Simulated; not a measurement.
Task: SrGa2H2 in space group P-3m1 (No. 164; Ga on 2d, H on 2d, Sr on 1a) is relaxed with DFT-PBE with PAW potentials. What lattice parameters of the conventional cell result?

Result: a = 4.419 Å, c = 4.724 Å.

Task: Give the free coordinates with the occupied sites.

Result: In one choice of origin and axes:

| atom | site | symmetry | x | y | z |
|---|---|---|---|---|---|
| Ga | 2d | 3m. | 0.3333 | 0.6667 | 0.4657 |
| H | 2d | 3m. | 0.3333 | 0.6667 | 0.1049 |
| Sr | 1a | -3m. | 0.0000 | 0.0000 | 0.0000 |

Task: Is it a metal or does it have a gap at this level?

Result: No gap at this level.

The workflow started from an entry of the Crystallography Open Database (COD). Whether it is the stable phase at ambient conditions was not checked. Symmetry was held in the PBE relaxation; its stability against distortions is not shown here. Scalar-relativistic: spin–orbit coupling is off unless named, which matters more the heavier the elements.

Potentials: the later of the program's two PAW sets.
